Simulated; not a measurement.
**Question.** Each is relaxed and computed with r²SCAN in a plane-wave PAW code. Which is the only one with a gap?
A) VSi2, P6_222 (V on 3d, Si on 6j)
B) TaSi2, P6_222 (Ta on 3c, Si on 6i)
C) SiO2, P6_422 (Si on 3c, O on 6j)
D) NbSi2, P6_222 (Nb on 3c, Si on 6i)

**Answer.** C, SiO2, P6_422 (Si on 3c, O on 6j). SiO2: gap 6.29 eV (indirect); NbSi2: metal; TaSi2: metal; VSi2: metal. Not the usual ambient phase: SiO2, P6_422 (Si on 3c, O on 6j). All cells were relaxed under the symmetry of their starts (and spin orders); stability against distortions was not tested throughout. Rows with no word on spin ran without spin polarisation. Spin–orbit coupling is left out wherever it is not named.

Potentials: the later of the program's two PAW sets.
